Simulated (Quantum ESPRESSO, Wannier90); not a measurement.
Wannierisation of Te$_{2}$Mo monolayer

```
CELL_PARAMETERS angstrom
      3.56565     0.00000     0.00000
     -1.78282     3.08794     0.00000
      0.00000     0.00000    17.57933
ATOMIC_POSITIONS crystal
  Te 0.33333 0.66667 0.89819
  Te 0.33333 0.66667 0.10181
  Mo 0.66667 0.33333 0.00000
```

Materials Project entry mp-602; symmetrised, unrelaxed at this level. Method: PBEsol plane waves in Quantum ESPRESSO 7.5 (PseudoDojo norm-conserving files, 64 Ry, spinors with spin-orbit coupling), Bloch states on a 6×6×1 mesh through Γ, Wannier90 4.0.1. Density: 12×12×1 mesh, cold smearing 0.01 Ry. The layer is cut from the bulk entry, unrelaxed, and repeats every 17.6 Å along c.

The model has 34 functions (hydrogen-like Te: s;p; Mo: s;p;d), is frozen up to 5.9 eV relative to the valence-band maximum and follows pw.x to 26 meV rms, 131 meV at worst, for states up to 1.9 eV relative to the valence-band maximum; higher states were not compared on the path.

Question: How large is the Berry curvature Ω_z (Ω = ∇×A, A = i⟨u|∇u⟩), summed over the model's filled bands (both spins), along the path Γ–M–K–Γ?

Answer: It peaks at -27 Å² at K, and has the opposite sign at −k.

```csv
k1,k2,Ω_z (Å²)
0.000,0.000,-0.14
0.038,0.000,-0.93
0.096,0.000,-1.37
0.135,0.000,-0.64
0.192,0.000,-0.40
0.231,0.000,1.10
0.288,0.000,3.55
0.327,0.000,2.93
0.385,0.000,0.83
0.423,0.000,-0.49
0.462,0.000,-1.44
0.489,0.022,-2.33
0.467,0.067,-3.69
0.433,0.133,-4.56
0.411,0.178,-4.96
0.378,0.244,-9.94
0.356,0.289,-19.54
0.322,0.322,-24.48
0.300,0.300,-13.49
0.267,0.267,-3.68
0.244,0.244,-1.38
0.222,0.222,-0.91
0.189,0.189,-1.50
0.167,0.167,-1.90
0.133,0.133,-6.35
0.111,0.111,-7.22
0.078,0.078,-1.27
0.056,0.056,-0.46
0.022,0.022,-0.67
0.000,0.000,-0.14
```
